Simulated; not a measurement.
An input:

Input:
```yaml
crystal:
  lattice:
    - [2.190956298, 1.2649492084, 7.4579240404]
    - [-2.190956298, 1.2649492084, 7.4579240404]
    - [0.0, -2.5298984168, 7.4579240404]
  atoms:
    - { symbol: Ca, position: [0.2311825512, 0.2311825512, 0.2311825512] }
    - { symbol: Ca, position: [0.7688174488, 0.7688174488, 0.7688174488] }
    - { symbol: As, position: [0.5, 0.5, 0.5] }
    - { symbol: I, position: [0.0, 0.0, 0.0] }
kpoints:
  mp_grid: { grid: [7, 7, 7] }
hamiltonian:
  xc: r2scan
  pseudopotentials: { kind: paw }
scf:
  occupations: { method: gaussian, width: 0.01 }
relax:
  f_tol: 0.01
  max_steps: 60
  cell: { stress_tol: 0.008 }
output: { eigenvalues: true }
```

Q: How many symmetry operations and irreducible k-points will the run report?

A: 12 operations, 44 of 343 k-points.

Q: With a cutoff of 500 eV, how many plane waves at Γ?

A: 3105.

It took around 100 core-seconds (rough) on shared server cores.

Space group R-3m. The workflow started from a Materials Project entry (that database holds measured and hypothetical structures alike); the Crystallography Open Database files this formula in space group No. 166, but the cells were not matched. Its standing as an ambient phase is unchecked. The cell was relaxed with r²SCAN under the symmetry of its start; its stability against distortions is not shown here. Scalar-relativistic: spin–orbit coupling is off unless named, which matters more the heavier the elements.

Potentials: the later of the program's two PAW sets.

The program is a plane-wave DFT code.
